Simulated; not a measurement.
LaB$_{6}$ in space group Pm-3m (No. 221; La on 1a, B on 6f) at seven volumes, LDA (plane waves, PAW), atoms relaxed at each in a fixed cubic cell. One row is withheld.

| V (Å³/atom) | P (GPa) |
|---|---|
| 8.949 | 21.16 |
| 9.244 | 13.08 |
| 9.539 | 6.07 |
| 9.834 | -0.01 |
| 10.129 | -5.28 |
| 10.424 | -9.86 |
| 10.719 | ? |

Fit the shown pressures and predict the withheld one.

P = (3/2)B₀(x^(7/2) − x^(5/2))[1 + (3/4)(B′ − 4)(x − 1)] with x = (V₀/V)^(2/3). Least squares on the six rows gives V₀ = 9.834 Å³/atom, B₀ = 189 GPa, B′ = 3.71. At V = 10.719, x = 0.9442 and P = -13.88 GPa. The run itself gave -13.84 GPa.

The cell was relaxed with LDA under the symmetry of its start; of distortions, only those at the zone centre were tested. Scalar-relativistic: spin–orbit coupling is off unless named, which matters more the heavier the elements.

Potentials: the later of the program's two PAW sets.
